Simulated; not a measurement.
**Ac3Ag in the antiAuCu3 structure**

Computed with an electronic-structure code (plane waves, PAW, 600 eV cutoff): PBEsol, scalar-relativistic, no spin polarisation, Γ-centred 6×6×6 mesh, 0.05 eV Gaussian smearing. The datasets are the program's generated set soft_2.

```cif
data_structure
_symmetry_space_group_name_H-M 'Pm-3m'
_symmetry_Int_Tables_number 221
_cell_length_a 5.1957
_cell_length_b 5.1957
_cell_length_c 5.1957
_cell_angle_alpha 90.000
_cell_angle_beta 90.000
_cell_angle_gamma 90.000
_cell_volume 140.26
loop_
_atom_site_label
_atom_site_type_symbol
_atom_site_symmetry_multiplicity
_atom_site_Wyckoff_symbol
_atom_site_fract_x
_atom_site_fract_y
_atom_site_fract_z
_atom_site_occupancy
Ac1 Ac 3 c 0.00000 0.50000 0.50000 1
Ag1 Ag 1 a 0.00000 0.00000 0.00000 1
```

The start was a prototype's sites filled with these elements, not a measured cell.

The cell above was scaled in volume, its shape and atoms being fixed by the lattice's symmetry. Energies are counted from the cell above.

```csv
V (Å³/atom),ΔE (meV/atom),P (GPa)
33.66,7.2,1.65
34.36,1.8,0.79
35.07,0.0,0.02
35.77,1.5,-0.68
36.47,5.9,-1.31
```

Task: What do the points give for the equilibrium volume, the bulk modulus and its pressure derivative (third-order Birch–Murnaghan)?

Result: V0 = 35.09 Å³/atom, B0 = 37 GPa, B0′ = 3.9.

B0·V0 = 37.0 GPa × 35.09 Å³ = 8.11 eV/atom sets the scale: near the minimum ΔE ≈ ½ B0 V0 x², with x = V/V0 − 1, and a pressure of 0.4 GPa squeezes the volume by about 1 %. At the ends of the curve: x = −4.1 % predicts 6.7 meV/atom and the run gives 7.2; x = +3.9 % predicts 6.2 meV/atom and the run gives 5.9. The lopsidedness is anharmonic: atoms resist being pushed together more than being pulled apart.

For elements this heavy, spin–orbit coupling would shift levels and gaps; it isn't included here. The run is a metal.

Timing: 5 of the runs behind this (PBEsol single point; inputs of 4 atoms) took 6.9 to 29 s of wall time each (median 7.5 s), on 4 threads (processor not recorded). The program was a development build.
